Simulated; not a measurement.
A trial cell of YN was relaxed with r2SCAN (plane waves to 500 eV, PAW, scalar-relativistic).

Before: P3₂21 (No. 154), hP6; a = 4.093 Å, b = 4.093 Å, c = 7.485 Å, α = 90.00°, β = 90.00°, γ = 120.00°.

After relaxation:

Simulated powder pattern, neutron, λ = 1.5401 Å (kinematic, ideal powder, no thermal factors, coherent scattering alone; the 24 strongest lines at most, above 1 %, up to 2θ = 90°):

```json
[
 {"2θ (°)": "31.62", "I/Imax (%)": "1.5"},
 {"2θ (°)": "36.67", "I/Imax (%)": "94"},
 {"2θ (°)": "52.83", "I/Imax (%)": "99"},
 {"2θ (°)": "62.89", "I/Imax (%)": "1.3"},
 {"2θ (°)": "66.03", "I/Imax (%)": "47"},
 {"2θ (°)": "77.98", "I/Imax (%)": "29"},
 {"2θ (°)": "89.40", "I/Imax (%)": "100"}
]
```

Problem. Identify the relaxed structure from its pattern: crystal system, space group and cell.

Solution. Cubic, Fm-3m (No. 225), cF8, rock salt type; a = 4.896 Å, b = 4.896 Å, c = 4.896 Å, α = 90.00°, β = 90.00°, γ = 90.00°. Sites: N 4a (0.000, 0.000, 0.000); Y 4b (0.500, 0.500, 0.500).

Problem. Index the strongest lines.

Solution. 36.67° (200), 52.83° (220), 66.03° (222), 77.98° (400), 89.40° (420).

No spin polarisation in the result.

The run could not lose the symmetry of its start; a randomly shaken copy of 4 atoms returns to this structure.
